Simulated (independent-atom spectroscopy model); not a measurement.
Calculated: specular X-ray reflectivity by Parratt recursion with Névot-Croce roughness and Henke factors; no beam divergence or background; θ is the grazing angle of incidence, not 2θ. Photon energy 8047.8 eV (λ = 1.5406 Å).

Question: A film of Co lies on InP (density 4.81 g/cm³, roughness 0.68 nm). What thickness, density and surface roughness give this curve?

```csv
θ (°),log₁₀ R
0.08,-0.03
0.11,-0.04
0.14,-0.05
0.17,-0.07
0.2,-0.08
0.23,-0.10
0.26,-0.13
0.29,-0.16
0.32,-0.22
0.35,-0.33
0.38,-0.60
0.41,-0.85
0.44,-1.18
0.47,-1.30
0.5,-1.47
0.53,-1.78
0.56,-1.76
0.59,-1.87
0.62,-2.21
0.65,-2.21
0.68,-2.17
0.71,-2.44
0.74,-2.69
0.77,-2.53
0.8,-2.59
0.83,-2.93
0.86,-3.03
0.89,-2.86
0.92,-2.97
0.95,-3.35
0.98,-3.35
1.01,-3.18
1.04,-3.33
1.07,-3.73
1.1,-3.67
1.13,-3.50
1.16,-3.65
1.19,-4.07
1.22,-4.00
1.25,-3.81
```

Answer: The curve was made with thickness 34.9 nm, density 7.67 g/cm³ and roughness 0.74 nm. In a fit the fringe spacing fixes the thickness, the fringe contrast, and the critical angle where the film's is the higher one, the density, and the decay at high angle the roughness. Three successive clear minima on this grid, from 0.95° to 1.19°, give λ/(2Δsin θ) ≈ 37 nm without a refraction correction.
